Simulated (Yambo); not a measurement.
Yambo run on a free-standing WSe$_{2}$ bilayer (symmetry P-3m1, slab cell 29.4 Å high). The wavefunctions are PBE (stringent potentials; pw.x of Quantum ESPRESSO, ONCV potentials, scalar-relativistic) ones on a 6×6×1 mesh (62 occupied bands); a = b = 3.2837 Å, c = 29.4000 Å, α = β = 90.00°, γ = 120.00°.

Yambo input:

```
rim_cut
HF_and_locXC
RandQpts= 1000000
RandGvec= 2 Ry
CUTGeo= "slab z"
EXXRLvcs= 104 Ry
VXCRLvcs= 416 Ry
% QPkrange
 1 | 1 | 62 | 63 |
 4 | 4 | 62 | 63 |
 5 | 5 | 62 | 63 |
 7 | 7 | 62 | 63 |
%
```

k points by index: 1 = Γ, 4 = M, 5 = (0.167, 0.167), 7 = K.

Table of the .hf output:

```
#    K-point    Band    Eo [eV]    Ehf [eV]    Vxc [eV]    Vnlxc [eV]
#
    1    62    0.000000    -0.567820    -15.79492    -16.36274
    1    63    2.798008    7.161495    -15.99647    -11.63298
    4    62    -0.951652    -2.957270    -15.07671    -17.08232
    4    63    2.328388    7.541157    -17.37948    -12.16671
    5    62    -0.932665    -2.042987    -15.60717    -16.71749
    5    63    1.278537    5.170375    -14.62851    -10.73667
    7    62    -0.082327    -0.385753    -15.38351    -15.68693
    7    63    1.536230    5.850954    -16.28885    -11.97413
```
Exchange alone, without screening.

Spin-orbit coupling is not included.

Geometry relaxed with PBE+D3(BJ).
